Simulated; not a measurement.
Given:

AgI:
Space group P6₃mc (No. 186); a = 4.6805 Å, b = 4.6805 Å, c = 7.6463 Å, α = 90.00°, β = 90.00°, γ = 120.00°

```
atom  site  symmetry       x       y       z
----  ----  --------  ------  ------  ------
I       2b       3m.  0.3333  0.6667  0.0025
Ag      2b       3m.  0.6667  0.3333  0.1275
```

This is the HSE06-relaxed structure.

Question: All from DFT-HSE06 with PAW potentials, unless another level is named. Predict the Bader charges.

Answer: I -0.36, Ag +0.36 e.

Space group P6_3mc (wurtzite). The cell was relaxed with HSE06 under the symmetry of its start. No spin polarisation was allowed. Scalar-relativistic: spin–orbit coupling is off unless named, which matters more the heavier the elements.

Potentials: the later of the program's two PAW sets.
